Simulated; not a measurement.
In the unnamed program at the LDA level (PAW), NbRu in the L1₀ or tetragonal B2 structure (P4/mmm) relaxes to a = 3.005 Å, c = 3.365 Å. Its formation energy from the elements is -0.17 eV/atom, with no fitted shifts.

Electronic character: metallic (no gap).

The bulk modulus is 267 GPa. The relaxed-ion elastic constants in GPa are C11 = 350, C12 = 225, C13 = 226, C33 = 353, C44 = 54.4, C66 = 60.6. The elastic constants imply a Debye temperature near 320 K. The highest mode at Γ lies at 160 cm^-1.

The workflow started from a Materials Project entry (that database holds measured and hypothetical structures alike); the Crystallography Open Database files this formula in space group No. 123, but the cells were not matched. Its standing as an ambient phase is unchecked. The cell was relaxed with LDA under the symmetry of its start; of distortions, only those at the zone centre were tested. The run is not spin-polarised. As this level gives no gap, shear constants depend on the k-mesh and smearing (Fermi–Dirac, 0.1 eV here). As this level gives no gap, phonon frequencies hold no LO–TO term and depend on the k-mesh and smearing (Fermi–Dirac, 0.1 eV here). Axis ratios of metals converge slowly with the k-mesh, so a and c are less sure than the volume. The references are the lowest solids computed at this level, not always the standard phases. Scalar-relativistic: spin–orbit coupling is off unless named, which matters more the heavier the elements.

Potentials: the later of the program's two PAW sets.
